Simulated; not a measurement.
With plane-wave PAW PBE, NbSnS in the tetragonal phase (P4/nmm; Nb on 2c, Sn on 2a, S on 2c) relaxes to a = 3.880 Å, c = 7.753 Å. Against the elements it lies at -0.16 eV/atom, with no fitted shifts.

Electronic character: metallic (no gap). The magnetic state found is non-magnetic (starting moments vanished).

The bulk modulus is 110 GPa.

The start of the workflow was typed in or built on a structure type; neither database checked (COD, Materials Project) lists it. Its standing as an ambient phase is unchecked. The PBE relaxation kept the symmetry of its start; its stability against distortions is not shown here. The workflow began spin-polarised and lost its moments. The references are the lowest solids computed at this level, not always the standard phases. Scalar-relativistic: spin–orbit coupling is off unless named, which matters more the heavier the elements.

Potentials: the earlier of the program's two PAW sets.
